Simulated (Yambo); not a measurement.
Yambo run on GaAlN2 (space group P-4m2, No. 115) under isotropic strain of -2 % on all lattice vectors. The wavefunctions come from this Quantum ESPRESSO step (PBE, PseudoDojo stringent norm-conserving files, scalar-relativistic):

```
&CONTROL
  calculation = 'nscf'
  pseudo_dir = './pseudo'
  outdir = './out'
/
&SYSTEM
  ibrav = 0
  nat = 4
  ntyp = 3
  ecutwfc = 114.0
  ecutrho = 456.0
  occupations = 'fixed'
  force_symmorphic = .true.
  nbnd = 198
/
&ELECTRONS
  conv_thr = 4e-09
  diago_full_acc = .true.
  diago_thr_init = 1e-08
/
ATOMIC_SPECIES
N 14.0070 N.upf
Al 26.9815 Al.upf
Ga 69.7230 Ga.upf
CELL_PARAMETERS angstrom
  3.080114571158   0.000000000000   0.000000000000
  0.000000000000   3.080114571158   0.000000000000
  0.000000000000   0.000000000000   4.335415264633
ATOMIC_POSITIONS crystal
N   0.500000000000   0.000000000000   0.739480791400
N   0.000000000000   0.500000000000   0.260519208600
Al   0.500000000000   0.500000000000   0.500000000000
Ga   0.000000000000   0.000000000000   0.000000000000
K_POINTS automatic
4 4 4 0 0 0
```

Yambo input:

```
rim_cut
gw0
dyson
el_el_corr
HF_and_locXC
ppa
em1d
RandQpts= 1000000
RandGvec= 1 Ry
EXXRLvcs= 114 Ry
VXCRLvcs= 456 Ry
Chimod= "HARTREE"
% BndsRnXp
 5 | 197 |
%
NGsBlkXp= 15 Ry
% LongDrXp
 1.0 | 1.0 | 1.0 |
%
PPAPntXp= 27.2114 eV
% GbndRnge
 1 | 197 |
%
GTermKind= "BG"
DysSolver= "n"
ExtendOut
% QPkrange
 1 | 1 | 17 | 18 |
 16 | 16 | 17 | 18 |
 18 | 18 | 17 | 18 |
%
```

k points by index: 1 = Γ, 16 = M, 18 = A.

The o-*.qp file then holds:

```
#    K-point    Band    Eo [eV]    E [eV]    E-Eo [eV]    Vxc [eV]    Vnlxc [eV]    Sc|Eo [eV]    Sc|E [eV]    dSc/dw|Eo [eV]    Re(Z)    Im(Z)
#
    1    17    0.000000    -0.799983    -0.799983    -18.41694    -22.22815    2.806501    3.011221    -6.962768    0.796255    -0.001101
    1    18    3.305787    3.807938    0.502150    -13.77601    -9.283354    -3.880668    -3.990505    -5.951206    0.820543    -0.962444E-3
    16    17    -2.391248    -3.460925    -1.069678    -16.02138    -20.52172    3.150336    3.430657    -7.130271    0.792370    -0.001284
    16    18    3.371259    3.669292    0.298034    -10.95607    -6.776744    -3.825067    -3.881293    -5.132352    0.841318    -0.902721E-3
    18    17    -3.425680    -4.575137    -1.149457    -14.37213    -18.92203    3.080910    3.400449    -7.544296    0.782633    -0.015345
    18    18    6.341441    6.993988    0.652548    -13.28750    -8.272011    -4.220299    -4.362939    -5.947310    0.820640    -0.001051
```
(The two width columns are left out.) Convergence of these settings isn't established.

Spin-orbit coupling is not included.

Geometry strained from the cell relaxed with PBEsol, atoms relaxed again.

The structure is a Materials Project entry; no match was found in the copy of COD used, and its stability was not checked.
